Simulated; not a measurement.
From formation energies to a reaction energy: Cd2Se3S

Computed with DFT PBE, scalar-relativistic, plane waves, PAW. All cells share a 420 eV cutoff and Γ-centred k meshes spaced at most about 0.3 Å⁻¹ (about 0.25 or finer for metals, 2π included). No spin polarisation.

Formation energies are uncorrected and refer to the elements' standard structures at the same level.

All energies are static (0 K, no zero-point motion). No dispersion correction is applied, so the spacing and binding between layers, chains or molecules are poorly described (Cd2Se3S P-4m2). The reference forms of S and Se are held partly by dispersion forces, which this level lacks.

A trial structure of Cd2Se3S (reached from: Zr2CuSb3 type (P-4m2); relaxed: space group P-4m2 (No. 115), a = 3.778 Å, c = 11.641 Å) has a formation energy of -0.102 eV/atom. At its composition the lowest mixture among the elements and 6 reference phases computed alike (others may be missing) consists of these:

```json
{"phase": "Se (solid)", "source": "element", "ΔE_f (eV/atom)": "0.000"}
{"phase": "CdS (P6_3mc)", "source": "COD", "ΔE_f (eV/atom)": "-0.660"}
{"phase": "CdSe (F-43m)", "source": "Materials Project", "ΔE_f (eV/atom)": "-0.633"}
```

Q: Write the balanced decomposition and find its energy per atom, per formula unit and per mole of formula units.

A: Balancing Cd, Se and S gives Cd2Se3S → 2 Se + CdS + CdSe. The left side holds 6 atoms, and the products take 2/6 (Se), 2/6 (CdS) and 2/6 (CdSe) of them. The mixture therefore lies at 2/6 × (0.000) + 2/6 × (-0.660) + 2/6 × (-0.633) = -0.431 eV/atom. The reaction energy is -0.431 − (-0.102) = -0.329 eV/atom. Times 6 atoms that is -1.974 eV per Cd2Se3S, and times 96.485 it is -190 kJ per mole of Cd2Se3S. Decomposition is downhill, so the trial structure is unstable against this mixture.
